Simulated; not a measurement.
Formation energies at 0 K from r²SCAN (plane waves, PAW), against the elements in the same set-up, with no fitted corrections (the last digit can be off by one):

```
phase                                       ΔH_f (eV/atom)
------------------------------------------  --------------
CoSi2, fluorite or antifluorite type                -0.400
Co2Si, Pnma (Co on 4c, Co on 4c, Si on 4c)          -0.315
```

Is CoSi, P2_13 (Co on 4a, Si on 4a) stable against these phases and the elements? Estimate its formation energy too.

Its ΔH_f is -0.479 eV/atom. The lowest competing mixture is 0.50 Co2Si + 0.50 CoSi2 (fractions of atoms) at -0.358 eV/atom, so it lies 121 meV/atom below it and is stable within this set. The full set behind this holds at least three quarters of the ordered compounds of these elements in the selection from the Crystallography Open Database that was checked; others could change the result.

Spin orders computed, not proven ground states: Co2Si, Pnma (Co on 4c, Co on 4c, Si on 4c) ferromagnetic. Began spin-polarised and lost the moments: CoSi, P2_13 (Co on 4a, Si on 4a); CoSi2, fluorite or antifluorite type. All cells were relaxed under the symmetry of their starts (and spin orders); stability against distortions was not tested throughout.

Potentials: the later of the program's two PAW sets.

Formation energies count from solid elements computed at the same level: ferromagnetic fcc cobalt (not hcp, its usual form at room temperature) and diamond-type silicon.
